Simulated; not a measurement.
ZnO (wurtzite, P6_3mc) at seven volumes, the unnamed program at the PBE level (PAW), shape and atoms relaxed at each. One row is withheld.

```tsv
V (Å³/atom)	P (GPa)	gap on the k-mesh (eV)
11.216	14.99	0.88
11.586	9.15	0.83
11.956	?	?
12.326	0.01	0.74
12.695	-3.56	0.70
13.065	-6.60	0.66
13.435	-9.18	0.61
```

Fit the shown pressures and predict the withheld one.

P = (3/2)B₀(x^(7/2) − x^(5/2))[1 + (3/4)(B′ − 4)(x − 1)] with x = (V₀/V)^(2/3). Least squares on the six rows gives V₀ = 12.326 Å³/atom, B₀ = 129 GPa, B′ = 4.41. At V = 11.956, x = 1.0205 and P = 4.21 GPa. The run itself gave 4.21 GPa.

Do the same for the gap.

A parabola in y = ln(V/V₀) gives E_g = 0.74 + (-1.5)y + (0)y² eV; at y = -0.0305 that is 0.79 eV. The run gave 0.79 eV.

The cell was relaxed with PBE under the symmetry of its start.

Potentials: the later of the program's two PAW sets.
